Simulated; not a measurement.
CoSi2 (fluorite or antifluorite type), relaxed and computed with several functionals (plane waves, PAW).

```
functional       a (Å)  ΔH_f (eV/atom)  B₀ by P(V) fit (GPa)
----------  ----------  --------------  --------------------
PBEsol           5.313           -0.58                   194
LDA              5.274           -0.62                   203
PBE         (withheld)      (withheld)            (withheld)
```

**Question.** Fill in the missing entries.

**Answer.** 
- PBE, a (Å): 5.360
- PBE, ΔH_f (eV/atom): -0.46
- PBE, B₀ by P(V) fit (GPa): 178

All cells were relaxed under the symmetry of their starts (and spin orders); stability against distortions was not tested throughout. Named crystals with no word on spin ran without spin polarisation.

Potentials: the earlier of the program's two PAW sets. The files were generated under PBE; for other functionals the program regenerates the frozen cores, and for LDA and PBEsol the local potential too.

The program is a plane-wave DFT code.

Formation energies count from the lowest solids of the elements computed at the same level, not from gases.
